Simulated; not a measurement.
Input and command of a plane-wave DFT calculation:

```yaml
crystal:
  lattice:
    - [2.8669036825, 0.0, 0.0]
    - [-1.4334518412, 2.4828114192, 0.0]
    - [0.0, 0.0, 26.0224511637]
  atoms:
    - { symbol: Ag, position: [0.6666666667, 0.3333333333, 0.3266410203] }
    - { symbol: Ag, position: [0.3333333333, 0.6666666667, 0.4165947699] }
    - { symbol: Ag, position: [0.0, 0.0, 0.5051670356] }
    - { symbol: Ag, position: [0.6666666667, 0.3333333333, 0.594215438] }
    - { symbol: "N", position: [1.3333333333, 0.6666666667, 0.6300776986] }
basis:
  ecutwfc: 420
kpoints:
  mp_grid: { grid: [12, 12, 1] }
hamiltonian:
  xc: pbesol
scf:
  occupations: { method: gaussian, width: 0.1 }
output:
  forces: true
  stress: true
  eigenvalues: true
  write_density: true
  write_potential: true
  elf: true
  volumetric_format: npy
efield:
  axis: 3
  dipole_correction: true
  ramp_width: 0.04
```

```bash
dft run input.yaml --threads 2 --pin off --max-ram 5120MiB --backend cpu --events-out ev --progress --plain --runs-dir out
```

Processor: Intel(R) Xeon(R) Platinum 8488C (Sapphire Rapids), 2 threads, on a host shared with other jobs.

**Question.** How long does it run, and how much memory does it take?

**Answer.** About 7.3 s on 2 threads of Intel(R) Xeon(R) Platinum 8488C (Sapphire Rapids), with other jobs on the host, peak memory 0.53 GiB. It solves 49 bands at 19 k points (the mesh reduced by symmetry) with about 3639 plane waves, in 9 SCF iterations.
